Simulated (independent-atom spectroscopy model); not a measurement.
Simulated microprobe data: single-scattering Monte Carlo (8000 tracks, Dirac elastic cross sections, Joy-Luo stopping), k-ratios against notional pure-element standards, absorption on the way out, no fluorescence or Coster-Kronig feeding. H to Be give no line.

Q: At 25 keV and take-off angle 40° a compound of density 7.894 g/cm³ gives the k-ratios Ce Lα 0.215, Fe Kα 0.752. It holds only these elements. What is its simplest formula?

A: The composition follows by iterating the matrix correction: Ce₂Fe₁₇, with mass fractions Ce 22.8 %, Fe 77.2 %. The matrix corrections, mass fraction over k-ratio, are Ce 1.06, Fe 1.03; the escaping fractions of the generated X-rays are Ce 0.90, Fe 0.91.

Run: 1.1 s of CPU time on 1 thread of Intel(R) Xeon(R) Processor @ 2.60GHz (shared host), peak memory 0.87 GiB. The time includes the standards where they had not yet been cached.
